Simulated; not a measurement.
**Question.** Al2Au (fluorite or antifluorite type, space group No. 225) is relaxed with PBE (plane waves, PAW). What lattice parameters of the conventional cell result?

**Answer.** a = 6.060 Å.

Space group Fm-3m (fluorite or antifluorite type). The cell was relaxed with PBE under the symmetry of its start. Scalar-relativistic: spin–orbit coupling is off unless named, which matters more the heavier the elements.

Potentials: the earlier of the program's two PAW sets.
